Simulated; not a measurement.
A run. Input:

Input:
```yaml
crystal:
  lattice:
    - [6.7299554869, 1.4155282468, 0.0]
    - [-6.7299554869, 1.4155282468, 0.0]
    - [-6.3166931055, 0.0, 6.9156831795]
  atoms:
    - { symbol: Mn, position: [0.1630748214, 0.8369251786, 0.8195692467], spin: 2.6 }
    - { symbol: Mn, position: [0.6469028832, 0.3530971168, 0.4756994768], spin: -2.59 }
    - { symbol: Mn, position: [0.8369251788, 0.1630748212, 0.1804307535], spin: -2.6 }
    - { symbol: Mn, position: [0.3530971166, 0.6469028834, 0.5243005225], spin: 2.59 }
    - { symbol: O, position: [0.7885397968, 0.2114602032, 0.9375757229], spin: 0.04 }
    - { symbol: O, position: [0.1631160545, 0.8368839455, 0.3600592425], spin: -0.03 }
    - { symbol: O, position: [0.2114602036, 0.7885397964, 0.0624242777], spin: -0.04 }
    - { symbol: O, position: [0.8368839452, 0.1631160548, 0.6399407567], spin: 0.03 }
    - { symbol: O, position: [0.5409629291, 0.4590370709, 0.7263410681], spin: 0.13 }
    - { symbol: O, position: [0.1445883951, 0.8554116049, 0.6049133511], spin: -0.06 }
    - { symbol: O, position: [0.459037071, 0.540962929, 0.273658933], spin: -0.13 }
    - { symbol: O, position: [0.8554116046, 0.1445883954, 0.3950866484], spin: 0.06 }
kpoints:
  mp_grid: { grid: [10, 10, 4] }
  band_path:
    path:
      - [[0.0, 0.0, 0.0], [0.2702869715, 0.2702869715, 0.0]]  # Γ-C
      - [[-0.2702869715, 0.7297130285, 0.0], [-0.5, 0.5, 0.0], [0.0, 0.0, 0.0], [-0.5, 0.5, 0.5], [-0.2506255691, 0.7493744309, 0.5]]  # C_2-Y_2-Γ-M_2-D
      - [[0.2506255691, 0.2506255691, 0.5], [0.0, 0.0, 0.5], [0.0, 0.0, 0.0]]  # D_2-A-Γ
      - [[0.0, 0.5, 0.5], [0.0, 0.0, 0.0], [0.0, 0.5, 0.0]]  # L_2-Γ-V_2
      - [VBM, CBM]
    npoints: 12
basis: { xc_grid: 2 }
hamiltonian:
  xc: pbesol
  pseudopotentials: { kind: paw }
magnetization: { spin_polarized: true }
scf:
  n_extra_bands: 30
  convergence: { dr2_threshold: 0.0000000001 }
  occupations: { method: gaussian, width: 0.02 }
checkpoint: { write: static.run }
output:
  forces: true
  stress: true
  eigenvalues: true
  cutoff_correction: 700 eV
  dos:
    e_range: [-15.0, 12.0]
    de: 0.05
    nscf_kmesh: { grid: [15, 15, 6] }
    projected: { site_lists: { cell: [Mn, O] } }
```

Output (shortened):

```
basis.fft_grid_basis auto: the FFT boxes are laid along the combinations [[1, 1, 0], [0, 1, 0], [1, 0, 1]] of the cell's own vectors, 2.831, 6.877 and 7.071 Å …
Pseudopotential: Mn, paw, valence charge 15
Pseudopotential: O, paw, valence charge 6
Functional definition: PBEsol
Crystal: 12 atoms, lattice volume = 131.764 Å³
Basis set: ecut = 420 eV, 2587 PW (Γ), FFT grids on a1+a2, a2, a1+a3, exchange–correlation on 40×96×96 points (8 copies of the dense FFT grid, shifted against one another)
Bands: 84, of which v1, the nominal top of the filled ones, is band 54 counted from 1 (53 counted from 0)
Symmetry: 2 space group operations
Space group: Cm (ITA 8), of the structure as read, at distance tolerance 5.1e-5 Å
k-points: 117 of 400 (time reversal used)
Starting moments: Σ|m| = 10.9 μB on 12 of 12 sites
Starting magnetic order: antiferromagnet; an inversion exchanges its spin sublattices: spin-degenerate at every k-point
SCF iter   1: F=—  HF=-19949.592463 eV  |F-HF|=—  |Δ(HF+E_count)|=         —  Δρ=7.44e-2 (↑7.44e-2 ↓7.44e-2)  dr2=2.45e1  dr2_m=1.25e0  M=0.000 μB ∫|m|=10.910 μB  β_m=0.30  ethr=3.10e-3  ⟨swp⟩=6.1  Hψ=81330  notcnv=0  defer=1083
Mixer restart at iter 1: flushing history
preconditioner: auto → Resta (q_TF=auto, 2.639 Å⁻¹)
spin=Collinear: Resta preconditioning applied to the charge; magnetization (m = ρ↑ − ρ↓) channel mixes plain (no charge-response kernel on spin).
SCF iter   2: F=—  HF=-19952.357063 eV  |F-HF|=—  |Δ(HF+E_count)|=    2.76e0  Δρ=3.32e-2 (↑3.32e-2 ↓3.32e-2)  dr2=3.73e0  dr2_m=6.57e-1  M=0.000 μB ∫|m|=11.046 μB  β_m=0.38  ethr=3.10e-3  ⟨swp⟩=3.0  Hψ=36644  notcnv=0  defer=5308
SCF iter   3: F=—  HF=-19958.240941 eV  |F-HF|=—  |Δ(HF+E_count)|=    5.88e0  Δρ=1.92e-2 (↑1.92e-2 ↓1.92e-2)  dr2=9.77e-1  dr2_m=2.28e-1  M=0.000 μB ∫|m|=11.184 μB  β_m=0.69  ethr=3.10e-3  ⟨swp⟩=2.0  Hψ=21420  notcnv=0  defer=5308
SCF iter   4: F=—  HF=-19962.094766 eV  |F-HF|=—  |Δ(HF+E_count)|=    3.85e0  Δρ=9.99e-3 (↑9.98e-3 ↓9.99e-3)  dr2=4.33e-1  dr2_m=5.92e-3  M=0.000 μB ∫|m|=11.379 μB  β_m=0.74  ethr=9.05e-4  ⟨swp⟩=3.2  Hψ=34688  notcnv=0  defer=5318
SCF iter   5: F=—  HF=-19962.103375 eV  |F-HF|=—  |Δ(HF+E_count)|=   8.61e-3  Δρ=2.68e-3 (↑2.68e-3 ↓2.68e-3)  dr2=2.04e-2  dr2_m=4.95e-3  M=0.000 μB ∫|m|=11.437 μB  β_m=0.87  ethr=4.01e-4  ⟨swp⟩=3.1  Hψ=33152  notcnv=0  defer=5318
SCF iter   6: F=—  HF=-19962.112801 eV  |F-HF|=—  |Δ(HF+E_count)|=   9.43e-3  Δρ=2.24e-3 (↑2.23e-3 ↓2.24e-3)  dr2=2.30e-2  dr2_m=3.12e-4  M=0.000 μB ∫|m|=11.453 μB  β_m=0.84  ethr=1.89e-5  ⟨swp⟩=3.1  Hψ=35449  notcnv=0  defer=5298
SCF iter   7: F=—  HF=-19962.116077 eV  |F-HF|=—  |Δ(HF+E_count)|=   3.28e-3  Δρ=1.13e-3 (↑1.13e-3 ↓1.13e-3)  dr2=6.84e-3  dr2_m=1.43e-4  M=0.000 μB ∫|m|=11.443 μB  β_m=0.78  ethr=1.89e-5  ⟨swp⟩=2.4  Hψ=32349  notcnv=0  defer=5298
SCF iter   8: F=—  HF=-19962.117333 eV  |F-HF|=—  |Δ(HF+E_count)|=   1.26e-3  Δρ=3.08e-4 (↑3.08e-4 ↓3.08e-4)  dr2=1.03e-3  dr2_m=3.00e-5  M=0.000 μB ∫|m|=11.440 μB  β_m=0.89  ethr=6.33e-6  ⟨swp⟩=2.4  Hψ=31800  notcnv=0  defer=5298
SCF iter  18: F=-19962.118932 eV  HF=-19962.118932 eV  |F-HF|=7.28e-12  |Δ(HF+E_count)|=  7.28e-12  Δρ=4.43e-8 (↑4.19e-8 ↓4.43e-8)  dr2=1.17e-11  dr2_m=8.63e-14  M=0.000 μB ∫|m|=11.440 μB  ethr=1.00e-12  ⟨swp⟩=11.3  Hψ=111954  notcnv=0
SCF 1 converged in 18 iterations: F = -19962.118932 eV  dr2 = 1.17e-11
WARN: an SCF from ferrimagnetic starting moments (-2.60, 2.59, -2.60, 2.59, 0.04, -0.03, -0.04, 0.03, 0.13, -0.06, -0.13, 0.06 Bohr magnetons, atom by atom) …
NSCF: frozen V_eff on 68 k-points
NSCF: frozen V_eff on 68 k-points
NSCF: frozen V_eff on 68 k-points
NSCF: frozen V_eff on 68 k-points
NSCF: frozen V_eff on 66 k-points
NSCF: frozen V_eff on 35 k-points
NSCF: frozen V_eff on 10 k-points
NSCF: frozen V_eff on 10 k-points
NSCF: frozen V_eff on 125 k-points
NSCF: frozen V_eff on 368 k-points
SCF converged after 18 iterations
Magnetization: 0.0000 μB (54.0000 up, 54.0000 down)
Absolute magnetization: 11.4706 μB (∫|ρ↑−ρ↓|, with the PAW one-centre terms)
Spin contamination: 5.7069 ħ² per cell (⟨S²⟩ above its minimum at these occupations)
Per-site moments (μB) at R_I (Å): [(2.2817440255534374, 0.7638899420541028), (-2.2902263525752593, 0.7739471108131151), (-2.281744035840164, 0.7638899410225644), (2.290226321542321, 0.7739471100552726), (0.031100238835188473, 0.7782614730977702), …
Free energy (F): -19962.118932 eV
Harris-Foulkes:  -19962.118932 eV  (|F-HF|=7.28e-12)
Internal energy: -19962.118932 eV  (E = F + TS)
E sigma→0 (E₀):  -19962.118932 eV
Estimated correction to a cutoff of 700 eV: -0.061598 eV
Fermi energy:    8.111926 eV
--- Per-component energies (eV) ---
  E_band       = -1477.581078
  E_kinetic    = 2598.768313
  E_local      = -15956.341665  (includes V_loc(G=0)·N_el)
  E_nonlocal   = 1339.298197
  E_hartree    = 6649.631902
  E_xc         = -1032.597788
  E_vxc        = -1326.097936  (∫ρ·V_xc dr)
  E_paw        = -6276.592997  (= ΣΔE_a)
  E_vpaw       = -1432.491076  (= ΣTr[D̂ρ^β])
  E_aug_tail   = 0.019220  (compensation charges beyond the density's cutoff)
  E_ewald      = -7285.265019
  E_core_change = 0.960904  (= ΣΔE_core)
  E_smearing   =  0.000000  (= −TS)
  E_closure    =  0.000000  (closes the sum)
  Σ components = -19962.118932   (vs F -19962.118932, Δ=0.00e0)
  [band-id]    e_kinetic+e_local+e_nonlocal+2·e_hartree+e_vxc+e_vpaw+e_augmentation_tail = -1477.581142   (vs E_band -1477.581078, Δ=-6.44e-5)
--- Forces (eV/Å), atoms counted from 1 ---
  atom   1  Mn    -0.00012629     0.00000000    -0.00027335
  atom   2  Mn    -0.00034165     0.00000000     0.00003564
  atom   3  Mn     0.00012587     0.00000000     0.00027297
  atom   4  Mn     0.00034186     0.00000000    -0.00003524
  atom   5  O      0.00021839     0.00000000     0.00024567
  atom   6  O      0.00014103     0.00000000    -0.00037635
  atom   7  O     -0.00021822     0.00000000    -0.00024568
  atom   8  O     -0.00014114     0.00000000     0.00037648
  atom   9  O      0.00006427     0.00000000     0.00002842
  atom  10  O     -0.00015355     0.00000000     0.00026455
  atom  11  O     -0.00006425     0.00000000    -0.00002843
  atom  12  O      0.00015378     0.00000000    -0.00026471
  max |Σ_I F_I| component: 9.39e-8 eV/Å
--- Stress (GPa, compression-positive) ---
       -0.000952       0.000000       0.005623
        0.000000       0.004028       0.000000
        0.005623       0.000000       0.003408
  P = ⅓ Tr σ = 0.0022 GPa (0.022 kbar)
--- Band table (eV; the first three rows and the last of 234) ---
  k-point 0 ↑: bands = ["-73.5463", "-73.4310", "-70.6134", "-70.4850", "-42.4031", "-42.3720", "-42.3081", "-42.2913", "-42.2624", "-42.1843", "-39.5711", "-39.5325", "-39.4332", "-39.4093", "-39.3982", "-39.2786", "-12.0374", "-11.2569", "-10.7687", …
  k-point 1 ↑: bands = ["-73.5463", "-73.4310", "-70.6134", "-70.4850", "-42.4031", "-42.3720", "-42.3081", "-42.2913", "-42.2624", "-42.1843", "-39.5711", "-39.5325", "-39.4331", "-39.4093", "-39.3982", "-39.2786", "-11.9717", "-11.3971", "-10.7554", …
  k-point 2 ↑: bands = ["-73.5463", "-73.4310", "-70.6134", "-70.4850", "-42.4031", "-42.3720", "-42.3081", "-42.2913", "-42.2624", "-42.1843", "-39.5711", "-39.5326", "-39.4331", "-39.4093", "-39.3983", "-39.2786", "-11.8673", "-11.5613", "-10.7485", …
  k-point 116 ↓: bands = ["-73.5463", "-73.4310", "-70.6134", "-70.4850", "-42.4031", "-42.3720", "-42.3081", "-42.2913", "-42.2624", "-42.1843", "-39.5711", "-39.5326", "-39.4332", "-39.4093", "-39.3982", "-39.2786", "-11.7615", "-11.6909", "-10.6792", …
```

Cost: very roughly 25 core-minutes on shared cores.

Space group C2/m. The workflow started from an entry of the Crystallography Open Database (COD), which files this formula under 4 space groups. It is not the phase usual at ambient conditions (space group No. 136). The cell was relaxed with PBEsol under the symmetry of its start, as lowered by the spin order; whether a distortion lowers the energy is not shown. Magnetic state: antiferromagnetic, chosen from 2 collinear starts compared on coarse meshes (ties went to the first, and starts can fall back to one state), not a proven ground state. The program gave a warning on the electronic state, which may not be the lowest. No Hubbard U is applied. Point labels and valley counts follow the cell and symmetry of the run, lower than the named group.

Potentials: the later of the program's two PAW sets.

The program is a plane-wave DFT code.
